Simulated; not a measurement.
AlGaAs₂ in space group P-4m2 (No. 115; Ga on 1a, As on 2g, Al on 1c), PBEsol in a plane-wave PAW code, all energies at zero smearing, with the estimated change up to a 700 eV cutoff added, with one set of potentials and settings (totals compare only within such a set). Cell of 4 atoms (1 Ga, 2 As, 1 Al): -13895.302 eV.

```csv
element,reference phase,E (eV/atom)
Ga,"Cmce, 4 atoms in the cell",-3743.2073
As,"R-3m, 2 atoms in the cell",-4813.0298
Al,"Fm-3m, 1 atoms in the cell",-524.5512
```

Formation energy per atom, worked out: (-13895.302 − 1×(-3743.2073) − 2×(-4813.0298) − 1×(-524.5512))/4 = -0.371 eV/atom (-36 kJ per mol of atoms), at 0 K, without zero-point energy or fitted corrections.

The start of the workflow was typed in or built on a structure type; neither database checked (COD, Materials Project) lists it. Its standing as an ambient phase is unchecked. Symmetry was held in the PBEsol relaxation; its stability against distortions is not shown here. The references are the lowest solids computed at this level, not always the standard phases.

Potentials: the earlier of the program's two PAW sets. The files were generated under PBE; for other functionals the program regenerates the frozen cores, and for LDA and PBEsol the local potential too.
